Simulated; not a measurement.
Pt3Ge2 (space group Cmcm)

```
Pt3Ge2
1.0
    3.45450     0.00000     0.00000
    0.00000     7.53155     0.00000
   -1.72459     0.00000     6.02143
Ge Pt
4 6
Direct
  0.50000   0.00000   0.00000
  0.50000   0.50000   0.00000
  0.75624   0.25000   0.51269
  0.24376   0.75000   0.48731
  0.96614   0.25000   0.93200
  0.03386   0.75000   0.06800
  0.16049   0.05851   0.32089
  0.83951   0.94149   0.67911
  0.83951   0.55851   0.67911
  0.16049   0.44149   0.32089
```

The slice is a (010) plane (indices of the conventional cell) through the point (0.500, 0.500, 0.000) (fractional), spanned by u = [100] and v = [010] in vectors of this cell: u (3.45 Å) and v (7.53 Å, at 90° to u). It covers one period; positions are fractions (u, v).

Level of theory: LDA (plane waves to 420 eV, PAW, scalar-relativistic). k mesh 14×6×8. Inside the PAW spheres the values are not all-electron values, and peaks at nuclei hang on which shells count as valence. Pt3Ge2 is run without spin polarisation. Pt3Ge2 was relaxed with its symmetry unable to fall. Spin-orbit coupling is left out, though Pt is heavy. The relaxation of Pt3Ge2 began in P2_1/m and ended in this group. This structure of Pt3Ge2 comes from the Materials Project and wasn't matched to a measured cell, so whether it has been observed is unchecked.

Three fields on this plane, each scaled to ten steps between its own extremes (0 low, 9 high; the total valence density on a logarithmic scale, the potential cut 8 eV below its top; x marks points blanked near nuclei; v = 0 in the bottom row):

Map A
```
|xxxx421125xxx|
|xxxx533335xxx|
|xxx66677666xx|
|44568xxxx8654|
|2247xxxxxx742|
|0149xxxxxx941|
|0149xxxxxx941|
|0149xxxxxx941|
|2247xxxxxx742|
|44568xxxx8654|
|xxx66677666xx|
|xxxx533335xxx|
|xxxx421125xxx|
|xxxx520025xxx|
|xxxx521124xxx|
|xxxx533335xxx|
|xxx66677666xx|
|44568xxxx8654|
|2247xxxxxx742|
|0149xxxxxx941|
|0149xxxxxx941|
|0149xxxxxx941|
|2247xxxxxx742|
|44568xxxx8654|
|xxx66677666xx|
|xxxx533335xxx|
|xxxx521124xxx|
|xxxx520025xxx|
```

Map B
```
|xxxx630036xxx|
|xxxx843348xxx|
|xxx97544579xx|
|88986xxxx6898|
|6676xxxxxx676|
|2357xxxxxx753|
|1258xxxxxx852|
|2357xxxxxx753|
|6676xxxxxx676|
|88986xxxx6898|
|xxx97544579xx|
|xxxx843348xxx|
|xxxx630036xxx|
|xxxx630036xxx|
|xxxx630036xxx|
|xxxx843348xxx|
|xxx97544579xx|
|88986xxxx6898|
|6676xxxxxx676|
|2357xxxxxx753|
|1258xxxxxx852|
|2357xxxxxx753|
|6676xxxxxx676|
|88986xxxx6898|
|xxx97544579xx|
|xxxx843348xxx|
|xxxx630036xxx|
|xxxx630036xxx|
```

Map C
```
|xxxx168861xxx|
|xxxx367763xxx|
|xxx13322331xx|
|01330xxxx0331|
|7751xxxxxx157|
|9860xxxxxx068|
|9950xxxxxx059|
|9860xxxxxx068|
|7751xxxxxx157|
|01330xxxx0331|
|xxx13322331xx|
|xxxx367763xxx|
|xxxx168861xxx|
|xxxx068860xxx|
|xxxx168861xxx|
|xxxx367763xxx|
|xxx13322331xx|
|01330xxxx0331|
|7751xxxxxx157|
|9860xxxxxx068|
|9950xxxxxx059|
|9860xxxxxx068|
|7751xxxxxx157|
|01330xxxx0331|
|xxx13322331xx|
|xxxx367763xxx|
|xxxx168861xxx|
|xxxx068860xxx|
```

### Question
Assign the maps to these fields: electron localisation function (ELF); valence electron density; electrostatic potential energy of an electron, from the cell's mean.

### Answer
A is the valence electron density; B is the electron localisation function (ELF); C is the electrostatic potential energy of an electron, from the cell's mean.
